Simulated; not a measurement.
GaP:
```xyz
2
Lattice="3.1622 0.0000 0.0000 0.0000 3.1622 0.0000 0.0000 0.0000 3.1622" Properties=species:S:1:pos:R:3 pbc="T T T"
Ga     0.0000     0.0000     0.0000
P      1.5811     1.5811     1.5811
```

Relaxed with PBEsol. Special points in fractions of this cell's reciprocal vectors: Γ (0.000, 0.000, 0.000); X (0.000, 0.500, 0.000); M (0.500, 0.500, 0.000); R (0.500, 0.500, 0.500).

### Question
List the band energies nearest the Fermi level at these points for DFT-PBEsol with spin–orbit coupling with PAW potentials.

### Answer
In eV from the Fermi level; about four levels below and three above (degenerate sets whole), none deeper than 8.9 eV; … stands for higher levels left out; points with the same levels are listed once.

| k | below | above |
|---|---|---|
| Γ | -0.85 -0.85 -0.85 -0.85 -0.80 -0.80 | 4.20 4.20 4.20 4.20 |
| X | – | 1.21 1.21 1.27 1.27 |
| M | -5.96 -5.96 -4.93 -4.93 | 2.14 2.14 7.71 7.71 |
| R | -0.96 -0.96 -0.96 -0.96 | … |

Space group Pm-3m (CsCl type). A made-up cell: these elements were put on the sites of a structure type; neither database checked (COD, Materials Project) lists it. It is not the phase usual at ambient conditions (space group No. 216). Symmetry was held in the PBEsol relaxation. At this level the phase is mechanically unstable.

Potentials: the earlier of the program's two PAW sets. The files were generated under PBE; for other functionals the program regenerates the frozen cores, and for LDA and PBEsol the local potential too.
